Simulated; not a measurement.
# Is this Mg₅O stable against decomposition?

Method: DFT PBE, scalar-relativistic, plane waves, PAW. All cells share a 420 eV cutoff and Γ-centred k meshes spaced about 0.3 Å⁻¹ or finer (0.25 for metals, 2π included). No spin polarisation.

Energies over the elements count from the elements' standard structures at the same level (O₂ as a molecule), with no fitted energy shifts.

These are static total energies at zero pressure.

The competitors are the elements and 2 reference phases of this chemical system (from databases or known types: MgO, MgO2), relaxed at the same level; other known phases may be missing.

The candidate was reached from: a cell proposed by chemical analogy.

```
Mg O
1.0
     3.12612    0.00000    0.00000
    -1.56306    2.70730    0.00000
     0.00000    0.00000   25.87365
Mg O
10 2
Cartesian
  0.0000 0.0000 0.0000
  1.5631 0.9024 23.4128
  0.0000 1.8049 2.4608
  0.0000 1.8049 20.8116
  0.0000 0.0000 18.1847
  1.5631 0.9024 5.0620
  0.0000 0.0000 7.6889
  0.0000 0.0000 12.9368
  1.5631 0.9024 15.5690
  0.0000 1.8049 10.3046
  1.5631 0.9024 1.2129
  0.0000 1.8049 24.6607
```

The lowest competing mixture at this composition:

```
phase      space group             source  share of atoms  ΔE_f (eV/atom)
   Mg                -            element          0.6667         -0.0019
  MgO  Fm-3m (No. 225)  Materials Project          0.3333          -2.685
```

The lowest database cell of Mg (-0.0019) lies slightly below the reference, hence the non-zero entry.

**Question.** What are the hull's energy here, the candidate's formation energy and its margin?

**Answer.** The hull lies at -0.896 eV/atom, the weighted sum of the last column. The candidate has -0.806 eV/atom, which is 90 meV/atom above it. The candidate matches no cell in the subsets of the Crystallography Open Database and the Materials Project at hand. It is metastable at best. Phonons aren't part of this comparison.
